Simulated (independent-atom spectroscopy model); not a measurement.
**Cs₂NaHoCl₆: electron backscattering and penetration**

Material: Cs₂NaHoCl₆, density 3.46 g/cm³ (from a DFT-relaxed cell). Monte Carlo simulation with 6000 electron tracks, free-atom Dirac elastic cross sections and the Joy-Luo stopping power; no straggling, secondaries or channelling.

Input settings:

```yaml
task: "sem"
elements: ["Cs", "Na", "Ho", "Cl"]
counts: [2, 1, 1, 6]
density: 3.46   # g/cm^3
beam_energy: [2, 3, 10]   # keV
tilt: 45   # deg
```

Beam tilt 45° from the normal.

| beam (keV) | backscatter coefficient | mean exit energy / beam energy | depth holding 99 % of tracks (nm) | median deposition depth (nm) | radius holding 90 % of exits (nm) |
| --- | --- | --- | --- | --- | --- |
| 2 | 0.41 | 0.70 | 75 | 19 | 44 |
| 3 | 0.42 | 0.73 | 130 | 35 | 75 |
| 10 | 0.45 | 0.75 | 820 | 230 | 490 |

Run: 0.50 s of CPU time on 1 thread of Intel(R) Xeon(R) Processor @ 2.60GHz (shared host), peak memory 0.87 GiB.
